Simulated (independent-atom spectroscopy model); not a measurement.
Calculated for a thin film: kinematic factor at the mean atomic weight, Rutherford cross section in the laboratory frame with L'Ecuyer screening, area = atoms × cross section. Energy loss, isotope splitting and nuclear resonances are left out, resolution is ideal, and atoms about as light as the ion give no peak. Conditions: 2 MeV ⁷Li ions, scattering angle 170°.

Task: Which composition gives this spectrum?

```csv
energy (keV),relative intensity
695,5.7
1481,95.3
1495,100.0
```

In this model the signal per atom, relative to the largest, is 0.0851 for the peak at 695, 0.953 for the peak at 1481, 1.00 for the peak at 1495.

A. Nb₃Al₂Mo₃
B. NbAl₆Mo
C. Nb₂Al₃Mo₆
D. Nb₂AlMo

Result: A. Assignments: 695 Al, 1481 Nb, 1495 Mo. Intensity over signal per atom gives Al 5.7/0.0851 ≈ 67, Nb 95.3/0.953 ≈ 100, Mo 100.0/1.00 ≈ 100, in the ratio 2 : 3 : 3.
